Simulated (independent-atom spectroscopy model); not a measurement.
## X-ray reflectivity of SiC / La₂O₃ / GaN

Calculated: specular X-ray reflectivity by Parratt recursion with Névot-Croce roughness and Henke factors; no beam divergence or background; θ is the grazing angle of incidence, not 2θ. Photon energy 8047.8 eV; layers from the top.

```
layer  density (g/cm³)  thickness (nm)  roughness of its top (nm)
  SiC             2.86            4.21                       0.74
La₂O₃             6.32             5.8                       0.89
  GaN             6.15       substrate                       0.25
```

```
θ (°)  log₁₀ R
  0.1    -0.02
 0.15    -0.03
  0.2    -0.04
 0.25    -0.08
  0.3    -0.16
 0.35    -0.94
  0.4    -1.49
 0.45    -1.85
  0.5    -2.26
 0.55    -2.79
  0.6    -3.57
 0.65    -4.06
  0.7    -3.53
 0.75    -3.31
  0.8    -3.27
 0.85    -3.33
  0.9    -3.47
 0.95    -3.66
    1    -3.85
 1.05    -3.99
  1.1    -4.03
 1.15    -4.04
  1.2    -4.07
 1.25    -4.16
  1.3    -4.31
 1.35    -4.55
  1.4    -4.91
 1.45    -5.49
  1.5    -6.87
 1.55    -6.29
  1.6    -5.71
 1.65    -5.55
  1.7    -5.57
 1.75    -5.75
  1.8    -6.10
 1.85    -6.81
  1.9    -7.46
 1.95    -6.53
    2    -6.17
 2.05    -6.04
```

The reflectivity stays below one half from 0.35° on. Away from its ends the grid shows 3 minima deeper than 0.02 in log₁₀ R, and log₁₀ R is -6.0 at 2.05°.
